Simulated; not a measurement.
Crystals of one structure type (zinc blende) and one family of elements, relaxed and computed with HSE06 (plane waves, PAW).

| crystal | V (Å³/atom) | gap (eV) |
|---|---|---|
| GaN | 11.38 | 3.00 |
| BP | 11.57 | 1.95 |
| BAs | 13.58 | ? |
| GaP | 20.40 | 2.27 |
| GaAs | 22.94 | 1.29 |
| InAs | 28.48 | 0.36 |
| GaSb | 28.92 | 0.74 |

Fit a straight line to E_g against V and predict the withheld value.

Least squares on the 6 shown rows: E_g = -0.112 × V + (3.911), with a scatter of 0.43. For BAs this gives 2.39. The run itself gave 1.82, below the line by more than the scatter.

All cells were relaxed under the symmetry of their starts (and spin orders); stability against distortions was not tested throughout. Scalar-relativistic: spin–orbit coupling is off unless named, which matters more the heavier the elements.

Potentials: the later of the program's two PAW sets.
